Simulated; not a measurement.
In r²SCAN in a plane-wave PAW code, CaCu5 in the hexagonal phase (P6/mmm; Ca on 1a, Cu on 2c, Cu on 3g) relaxes to a = 5.062 Å, c = 3.987 Å. Against the elements it lies at -0.11 eV/atom, with no fitted shifts.

Electronic character: metallic (no gap).

The workflow started from a Materials Project entry (that database holds measured and hypothetical structures alike); the Crystallography Open Database copy checked does not list it. Its standing as an ambient phase is unchecked. The r²SCAN relaxation kept the symmetry of its start; whether a distortion lowers the energy is not shown. No spin polarisation was allowed. Axis ratios of metals converge slowly with the k-mesh, so a and c are less sure than the volume. The references are the lowest solids computed at this level, not always the standard phases.

Potentials: the later of the program's two PAW sets.
